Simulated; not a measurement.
Name crystals whose computed values (plane-wave PAW PBEsol) fall in these windows: Θ_D (K) 490 to 580; G_Hill (GPa) 70 to 82.



| crystal | Θ_D (K) | G_Hill (GPa) |
|---|---|---|
| NiO, nearly rock salt | 532 | 76.1 |
| TiS, NiAs type | 540 | 71.7 |
| MgZn2O3, P-3m1 (Mg on 1a, Zn on 2d, O on 2d, O on 1b) | 576 | 79.2 |
| Ge3N4, P6_3/m (Ge on 6h, N on 6h, N on 2c) | 561 | 79.8 |
| Sr2MoO4, I4/mmm (Sr on 4e, Mo on 2a, O on 4c, O on 4e) | 495 | 73.6 |
Others may fit too.

Spin orders computed, not proven ground states: NiO, nearly rock salt antiferromagnetic. Standing as an ambient phase not checked: TiS, NiAs type; MgZn2O3, P-3m1 (Mg on 1a, Zn on 2d, O on 2d, O on 1b); Sr2MoO4, I4/mmm (Sr on 4e, Mo on 2a, O on 4c, O on 4e). Perhaps ordered models of mixed-site phases: MgZn2O3, P-3m1 (Mg on 1a, Zn on 2d, O on 2d, O on 1b). All cells were relaxed under the symmetry of their starts (and spin orders); stability against distortions was not tested throughout. Cells of antiferromagnets are given as chemical subcells. Rows with no word on spin ran without spin polarisation. No Hubbard U is applied. Spin–orbit coupling is left out wherever it is not named.

Potentials: the later of the program's two PAW sets.
